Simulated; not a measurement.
Consider the following.

Bi:
```cif
data_Bi
_chemical_formula_sum 'Bi1'
_space_group_name_H-M_alt 'P 1'
_space_group_IT_number 1
_cell_length_a 3.49783
_cell_length_b 3.49783
_cell_length_c 3.49783
_cell_angle_alpha 60.000
_cell_angle_beta 60.000
_cell_angle_gamma 60.000
loop_
_space_group_symop_operation_xyz
  'x, y, z'
loop_
_atom_site_label
_atom_site_type_symbol
_atom_site_fract_x
_atom_site_fract_y
_atom_site_fract_z
_atom_site_occupancy
Bi1 Bi 0.00000 0.00000 0.00000 1
```

This is the PBEsol-relaxed structure.

Task: All from PBEsol in a plane-wave PAW code, unless another level is named. Give the bulk modulus (Birch–Murnaghan fit).

Result: 58.5 GPa.

Task: Predict the elastic constants (relaxed ions, GPa).

Result: C11 = 51.5, C12 = 62.3, C44 = 7.2.

Space group Fm-3m (fcc (Cu type)). The start of the workflow was typed in or built on a structure type; neither database checked (COD, Materials Project) lists it. It is not the phase usual at ambient conditions (space group No. 166). The cell was relaxed with PBEsol under the symmetry of its start. At this level the phase is mechanically unstable. As this level gives no gap, shear constants depend on the k-mesh and smearing (Fermi–Dirac, 0.1 eV here). Scalar-relativistic: spin–orbit coupling is off unless named, which matters more the heavier the elements.

Potentials: the earlier of the program's two PAW sets. The files were generated under PBE; for other functionals the program regenerates the frozen cores, and for LDA and PBEsol the local potential too.
